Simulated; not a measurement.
NiN₂:
```cif
data_N4Ni2
_chemical_formula_sum 'Ni2 N4'
_space_group_name_H-M_alt 'P 1'
_space_group_IT_number 1
_cell_length_a 4.51686
_cell_length_b 4.51686
_cell_length_c 2.59776
_cell_angle_alpha 90.000
_cell_angle_beta 90.000
_cell_angle_gamma 90.000
loop_
_space_group_symop_operation_xyz
  'x, y, z'
loop_
_atom_site_label
_atom_site_type_symbol
_atom_site_fract_x
_atom_site_fract_y
_atom_site_fract_z
_atom_site_occupancy
Ni1 Ni 0.50000 0.50000 0.00000 1
Ni2 Ni 0.00000 0.00000 0.00000 1
N1 N 0.90672 0.40672 0.50000 1
N2 N 0.09328 0.59328 0.50000 1
N3 N 0.59328 0.90672 0.50000 1
N4 N 0.40672 0.09328 0.50000 1
```
The run is spin-polarised; the two Ni atoms carry small parallel moments of about 0.25 μB each, the N atoms almost none.

Relaxed with PBE (plane waves, PAW). Indices refer to the conventional cell of P4/mbm, a = b = 4.5169 Å, c = 2.5978 Å, α = β = γ = 90.00°.

Problem. Simulate the powder diffraction pattern (Ag Kα, λ = 0.560885 Å; lines above 1 %) up to 2θ = 30°.

Solution. Simulated powder pattern, Ag Kα, λ = 0.560885 Å (kinematic, ideal powder, no thermal factors, no anomalous dispersion; the 30 strongest lines at most, above 1 %, up to 2θ = 30°):

```csv
2θ (°),d (Å),I/Imax (%),hkl
10.07,3.194,52,(110)
12.39,2.598,11,(001)
14.27,2.258,58,(200)
15.96,2.020,2.3,(210)
16.00,2.015,100,(111)
18.94,1.704,28,(201)
20.23,1.597,17,(220)
20.26,1.595,1.8,(211)
22.65,1.428,24,(310)
23.79,1.360,16,(221)
24.94,1.299,6.6,(002)
25.87,1.253,1.1,(320)
25.90,1.252,24,(311)
26.96,1.203,7.2,(112)
28.76,1.129,2.9,(400)
28.78,1.128,1.4,(321)
28.85,1.126,11,(202)
```

The start of the workflow was typed in or built on a structure type; neither database checked (COD, Materials Project) lists it. Whether it is the stable phase at ambient conditions was not checked. Symmetry was held in the PBE relaxation; its stability against distortions is not shown here. Magnetic state: ferromagnetic, the only order run, not a proven ground state. The volume moved by 33 % from the start of the relaxation. Its formation energy is positive at this level, so the cell may be metastable or incomplete. No Hubbard U is applied.

Potentials: the earlier of the program's two PAW sets.
